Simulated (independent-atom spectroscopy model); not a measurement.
X-ray reflectivity of Al / La / HfO₂ / Si

Model calculation of the specular X-ray reflectivity by Parratt recursion with Névot-Croce roughness and Henke factors; no beam divergence or background; θ is the grazing angle of incidence, not 2θ. Photon energy 8047.8 eV; layers from the top.

| layer | density (g/cm³) | thickness (nm) | roughness of its top (nm) |
| --- | --- | --- | --- |
| Al | 2.69 | 6.82 | 0.2 |
| La | 5.44 | 49.3 | 0.7 |
| HfO₂ | 9.03 | 3.34 | 0.76 |
| Si | 2.33 | substrate | 0.54 |

(θ (°), log₁₀ R): (0.070, -0.01), (0.090, -0.01), (0.110, -0.02), (0.130, -0.02), (0.150, -0.03), (0.170, -0.03), (0.190, -0.04), (0.210, -0.06), (0.230, -0.08), (0.250, -0.11), (0.270, -0.18), (0.290, -0.32), (0.310, -0.60), (0.330, -1.01), (0.350, -1.35), (0.370, -1.89), (0.390, -2.22), (0.410, -2.47), (0.430, -3.20), (0.450, -2.81), (0.470, -3.19), (0.490, -2.25), (0.510, -2.51), (0.530, -3.21), (0.550, -2.12), (0.570, -2.20), (0.590, -3.49), (0.610, -2.29), (0.630, -2.09), (0.650, -2.69), (0.670, -2.87), (0.690, -2.20), (0.710, -2.35), (0.730, -3.64), (0.750, -2.62), (0.770, -2.36), (0.790, -2.83), (0.810, -3.80), (0.830, -2.67), (0.850, -2.68), (0.870, -3.62), (0.890, -3.42), (0.910, -2.90), (0.930, -3.19), (0.950, -4.54), (0.970, -3.36), (0.990, -3.28), (1.010, -4.01), (1.030, -3.82), (1.050, -3.45), (1.070, -3.88), (1.090, -4.49), (1.110, -3.57), (1.130, -3.63), (1.150, -4.92), (1.170, -3.93), (1.190, -3.55), (1.210, -3.88), (1.230, -4.60), (1.250, -3.75)

The reflectivity stays below one half from 0.29° on. Away from its ends the grid shows 13 minima deeper than 0.02 in log₁₀ R, and log₁₀ R is -3.7 at 1.25°. Above the critical angle this step would barely resolve the fastest fringes.
